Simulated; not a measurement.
A decomposition energy, worked out: ZrSb3

Level of theory: DFT PBE, scalar-relativistic, plane waves, PAW. Settings: cutoff 420 eV, Γ-centred meshes spaced at most about 0.3 Å⁻¹, and about 0.25 Å⁻¹ or finer for metals (2π included), Gaussian smearing. No spin polarisation.

Energies over the elements count from the elements' standard structures at the same level, with no fitted energy shifts.

All energies are static (0 K, no zero-point motion). Spin–orbit coupling, which can matter for Sb, is left out.

A trial structure of ZrSb3 (reached from: Ti3Sb type (Pm-3n); relaxed: space group Pm-3n (No. 223), a = 5.838 Å) has a formation energy of -0.113 eV/atom. It holds Sb–Sb chains (shortest 2.92 Å). At its composition the lowest mixture among the elements and 6 reference phases computed alike (known compounds that weren't computed, and may change it: Zr11Sb18) consists of these:

| phase | source | ΔE_f (eV/atom) |
| --- | --- | --- |
| Sb (solid) | element | -0.002 |
| ZrSb2 (Pnnm) | Materials Project | -0.566 |

The lowest database cell of Sb (-0.002) lies slightly below the reference, hence the non-zero entry.

Task: Write the balanced decomposition and find its energy per atom, per formula unit and per mole of formula units.

Result: Balancing Zr and Sb gives ZrSb3 → Sb + ZrSb2. The left side holds 4 atoms, and the products take 1/4 (Sb) and 3/4 (ZrSb2) of them. The mixture therefore lies at 1/4 × (-0.002) + 3/4 × (-0.566) = -0.425 eV/atom. The reaction energy is -0.425 − (-0.113) = -0.312 eV/atom. Times 4 atoms that is -1.248 eV per ZrSb3, and times 96.485 it is -120 kJ per mole of ZrSb3. Decomposition is downhill, so the trial structure is unstable against this mixture.
